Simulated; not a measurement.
# FrI in the rocksalt structure

Computed with an electronic-structure code (plane waves, PAW, 600 eV cutoff): PBE, scalar-relativistic, no spin polarisation, 6×6×6 k-mesh, Gaussian smearing of 0.05 eV; PAW files: the program's generated set soft_2.

```yaml
crystal:
  lattice:
    - [0.00000, 7.99972, 7.99972]
    - [3.99986, 0.00000, 3.99986]
    - [3.99986, 3.99986, 0.00000]
  atoms:
    - { symbol: Fr, position: [0.25000, 0.50000, 0.50000] }
    - { symbol: I, position: [0.00000, 0.00000, 0.00000] }
    - { symbol: Fr, position: [0.75000, 0.50000, 0.50000] }
    - { symbol: I, position: [0.50000, 0.00000, 0.00000] }
```

The structure was built from a prototype; whether the compound forms in it isn't claimed.

The cell above (space group Fm-3m at a tolerance of 0.05 Å) comes from a relaxation within its symmetry on a finer mesh. All atoms were then moved at random (spread 0.10 Å) and the cell was relaxed without symmetry at fixed volume.

Question: Is the structure a local minimum under this test?

Answer: It returns: the energy ends within 0.1 meV/atom of the undisturbed cell and space group Fm-3m is found again (tolerance 0.05 Å). The test covers only distortions that fit this cell.

step (a selection, trial steps included), E − E(end) (meV/atom) and a bar:
```
        1       15.7 ##############################
        2        8.1 ###############
        3        0.0 
        4        0.0
```

For elements this heavy, spin–orbit coupling would shift levels and gaps; it isn't included here.

Wall times with 4 atoms in the input, where recorded: PBE single point, 44 s; PBE fixed-volume relaxation, 15 min. They ran on 2 threads (processor not recorded). The times give a sense of scale, and aren't a controlled comparison. The program was a development build.
